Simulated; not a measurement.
Unnamed-code input:

Unnamed-code input:
```yaml
crystal:
  lattice:
    - [4.1057647054, 0.0, 0.0]
    - [0.0, 4.1057647054, 0.0]
    - [0.0, 0.0, 4.1057647054]
  atoms:
    - { symbol: Ti, position: [0.5, 0.5, 0.0] }
    - { symbol: Ti, position: [0.0, 0.5, 0.5] }
    - { symbol: Ti, position: [0.5, 0.0, 0.5] }
    - { symbol: Al, position: [0.0, 0.0, 0.0] }
    - { symbol: C, position: [0.5, 0.5, 0.5] }
kpoints:
  mp_grid: { grid: [10, 10, 10] }
basis: { xc_grid: 2 }
hamiltonian:
  xc: lda
  pseudopotentials: { paw: { folder: ./paw }, kind: paw }
scf:
  occupations: { method: gaussian, width: 0.05 }
relax:
  f_tol: 0.002
  max_steps: 60
  cell: { stress_tol: 0.015 }
output: { eigenvalues: true }
```

Output (shortened):

```
Relaxation: its limit of steps is 60 (relax.max_steps)
Pseudopotentials: kind: paw
Pseudopotential: Ti, paw, valence charge 12
Pseudopotential: Al, paw, valence charge 3
Pseudopotential: C, paw, valence charge 4
Functional definition: SPW92
Crystal: 5 atoms, lattice volume = 69.212 Å³
Basis set: ecut = 420 eV, 1357 PW (Γ), exchange–correlation on 60×60×60 points (8 copies of the dense FFT grid, shifted against one another)
Bands: 27, of which v1, the nominal top of the filled ones, is band 22 counted from 1 (21 counted from 0)
Symmetry: 48 space group operations
Space group: Pm-3m (ITA 221), of the structure as read, at distance tolerance 4.1e-5 Å
k-points: 56 of 1000
PAW frozen core: Ti, regenerated for the run's functional, and the local potential with it
PAW frozen core: Al, regenerated for the run's functional, and the local potential with it
PAW frozen core: C, regenerated for the run's functional, and the local potential with it
Initial density: superposition of atomic densities (chi_scale 0.1, normalization cell, long waves kept (reshape's long-wave potential 0.00 eV rms))
Initial wavefunctions: pseudopotential atomic-orbital guess
Eigensolver: davidson
Functional: x = slater, c = lda
all-band conjugate gradients solve this SCF's bands
SCF 1 converged in 8 iterations: F = -8110.044419 eV  dr2 = 6.80e-9
relax step   1: F+E_penalty+E_count = -8110.04441867 eV  Δ(F+E_penalty+E_count) = +0.000e0 eV  max|allowed force component| = 0.0 eV/Å  Δτ_max = 0.0000 Å  P = -0.047 GPa  Ω = 69.212 Å³  (8 SCF iters, dr2 threshold 1.00e-7 eV, accepted)
density extrapolation: transplant  |δρ|_rms = 2.841e-2 e/Å³  SAD shift = 3.043e-4 e/Å³
Crystal: 5 atoms, lattice volume = 69.191 Å³
Initial density: handed on by an earlier stage of this run
Initial wavefunctions: those handed on with the density
SCF 2 converged in 6 iterations: F = -8110.044432 eV  dr2 = 3.30e-12
relax step   2: F+E_penalty+E_count = -8110.04443185 eV  Δ(F+E_penalty+E_count) = -1.319e-5 eV  max|allowed force component| = 0.0 eV/Å  Δτ_max = 0.0000 Å  P = +0.005 GPa  Ω = 69.191 Å³  energy of the carried Pulay correction = +1.048e-5 eV  (6 SCF iters, dr2 …
Crystal: 5 atoms, lattice volume = 69.191 Å³
Initial wavefunctions: pseudopotential atomic-orbital guess (no wavefunctions were taken with the density)
SCF 3 converged in 7 iterations: F = -8110.044416 eV  dr2 = 1.98e-16
relax step   3: F+E_penalty+E_count = -8110.04441646 eV  Δ(F+E_penalty+E_count) = +1.539e-5 eV  max|allowed force component| = 0.0 eV/Å  Δτ_max = 0.0000 Å  P = +0.005 GPa  Ω = 69.191 Å³  stress off target by 4.82e-3 GPa  SCF on the basis re-selected at this …
SCF converged after 7 iterations
Stability not checked: this state was not tested for a lower state beside it, because too few of the mixer's solves of this state at the end of the SCF gave a …
Free energy (F): -8110.044416 eV
Harris-Foulkes:  -8110.044416 eV  (|F-HF|=9.09e-13)
Internal energy: -8110.041417 eV  (E = F + TS)
E sigma→0 (E₀):  -8110.042917 eV
Entropy (-TS):   -0.002999 eV (-0.600 meV/atom)
Fermi energy:    12.690308 eV
--- Per-component energies (eV) ---
  E_band       = -450.737106
  E_kinetic    = 956.336049
  E_local      = -3198.576380  (includes V_loc(G=0)·N_el)
  E_nonlocal   = 230.912576
  E_hartree    = 1311.415895
  E_xc         = -432.527274
  E_vxc        = -526.366751  (∫ρ·V_xc dr)
  E_paw        = -3519.148150  (= ΣΔE_a)
  E_vpaw       = -535.874129  (= ΣTr[D̂ρ^β])
  E_aug_tail   = -0.000261  (compensation charges beyond the density's cutoff)
  E_ewald      = -3459.550272
  E_core_change = 1.096401  (= ΣΔE_core)
  E_smearing   = -0.002999  (= −TS)
  E_closure    =  0.000000  (closes the sum)
  Σ components = -8110.044416   (vs F -8110.044416, Δ=0.00e0)
--- Forces (eV/Å), atoms counted from 1 ---
  atom   1  Ti     0.00000000     0.00000000     0.00000000
  atom   2  Ti     0.00000000     0.00000000     0.00000000
  atom   3  Ti     0.00000000     0.00000000     0.00000000
  atom   4  Al     0.00000000     0.00000000     0.00000000
  atom   5  C      0.00000000     0.00000000     0.00000000
  max |Σ_I F_I| component: 0.0 eV/Å
--- Stress (GPa, compression-positive) ---
        0.004824       0.000000       0.000000
        0.000000       0.004824       0.000000
        0.000000       0.000000       0.004824
  P = ⅓ Tr σ = 0.0048 GPa (0.048 kbar)
  The stress holds the Pulay correction. Without it, at fixed plane waves, as pw.x and ABINIT print it: P = -0.0763 GPa
  The stress includes an estimate of the error left by incomplete SCF convergence (largest component  0.0000 GPa; it does not cover the PAW one-centre terms).
--- Band table (eV; the first three rows and the last of 56) ---
  k-point 0: bands = ["-43.5496", "-43.4072", "-43.4072", "-20.3563", "-20.3563", "-20.3563", "-20.0286", "-20.0286", "-20.0286", "-19.8474", "-19.8474", "-19.8474", "0.8573", "5.6367", "10.8109", "10.8109", "10.8899", "10.8899", "10.8899", "11.0691", …
  k-point 1: bands = ["-43.5465", "-43.4103", "-43.4071", "-20.3491", "-20.3491", "-20.3454", "-20.0308", "-20.0308", "-20.0295", "-19.8615", "-19.8526", "-19.8526", "0.9308", "5.7053", "10.3183", "10.7177", "10.7177", "10.9005", "11.0535", "11.1062", …
  k-point 2: bands = ["-43.5377", "-43.4192", "-43.4070", "-20.3290", "-20.3290", "-20.3134", "-20.0380", "-20.0380", "-20.0320", "-19.9019", "-19.8661", "-19.8661", "1.1350", "5.8924", "9.6052", "10.4758", "10.4758", "10.8680", "11.1568", "11.2104", …
  k-point 55: bands = ["-43.4540", "-43.4540", "-43.4540", "-20.6309", "-20.2897", "-20.2897", "-20.2897", "-19.8709", "-19.8709", "-19.8709", "-19.8256", "-19.8256", "3.8026", "7.2724", "7.2724", "7.2724", "7.4257", "11.2774", "11.2774", "11.2774", …
  band table: 27 of 27 bands, residual norms ≤ 1.0e-3 eV
--- Relaxed structure (2 steps of the walk, 2 accepted, 1 SCFs on fresh bases) ---
  F+E_penalty+E_count = -8110.04441646 eV   max|allowed force component| = 0.0 eV/Å   (the final SCF, on the basis selected at the relaxed cell)
to start a new deck from the relaxed geometry:
  cell:  # Å, volume = 69.1914 Å³
    - [4.105354750779499, 0.0, 0.0]
    - [0.0, 4.105354750779499, 0.0]
    - [0.0, 0.0, 4.105354750779499]
  atoms:
    - { symbol: Ti, position: [0.5, 0.5, 7.63475704798579e-40] }
    - { symbol: Ti, position: [0.0, 0.5, 0.5] }
    - { symbol: Ti, position: [0.5, 0.0, 0.5] }
    - { symbol: Al, position: [0.0, 0.0, 0.0] }
    - { symbol: C, position: [0.5, 0.5, 0.5] }
```

Cost: very roughly 22 core-seconds on shared cores.

The first step of the workflow began from a Materials Project structure, measured or hypothetical; the Crystallography Open Database copy checked does not list it. Whether it is the stable phase at ambient conditions was not checked. The cell was relaxed with LDA under the symmetry of its start; whether a distortion lowers the energy is not shown. No spin polarisation was allowed.

Potentials: the earlier of the program's two PAW sets. The files were generated under PBE; for other functionals the program regenerates the frozen cores, and for LDA and PBEsol the local potential too.

The unnamed code is a plane-wave DFT program.
